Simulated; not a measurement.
Ca3BiN:
```yaml
crystal:
  lattice:
    - [4.84426, 0.00000, 0.00000]
    - [0.00000, 4.84426, 0.00000]
    - [0.00000, 0.00000, 4.84426]
  atoms:
    - { symbol: Ca, position: [0.50000, 0.00000, 0.50000] }
    - { symbol: Ca, position: [0.00000, 0.50000, 0.50000] }
    - { symbol: Ca, position: [0.50000, 0.50000, 0.00000] }
    - { symbol: Bi, position: [0.00000, 0.00000, 0.00000] }
    - { symbol: N, position: [0.50000, 0.50000, 0.50000] }
```

This is the PBEsol-relaxed structure.

Task: All from the unnamed program at the PBEsol level (PAW), unless another level is named. Predict the formation energy from the elements (no fitted shifts).

Result: -1.11 eV/atom.

Task: Give the electron effective mass, band 1 of 2 at the edge.

Result: 0.87 along [100], 0.20 along [110], 0.12 along [111] (mₑ).

Task: And the hole effective mass, band 2 of 3 at the edge?

Result: 0.30 along [100], 0.10 along [110], 0.13 along [111] (mₑ).

Task: What about the HSE06 gap on the PBEsol cell?

Result: 1.03 eV.

Task: Give the weight of the valence-edge state by species (Voronoi cells).

Result: N 45 %, Bi 42 %, Ca 13 %.

Task: Give the valence-band maximum.

Result: at Γ.

Space group Pm-3m (anti-perovskite). The workflow started from a Materials Project entry (that database holds measured and hypothetical structures alike); the Crystallography Open Database files this formula in space group No. 221, but the cells were not matched. Its standing as an ambient phase is unchecked. Symmetry was held in the PBEsol relaxation; its stability against distortions is not shown here. The references are the lowest solids computed at this level, not always the standard phases (solids in place of the gases). Spin–orbit coupling is left out wherever it is not named.

Potentials: the later of the program's two PAW sets.
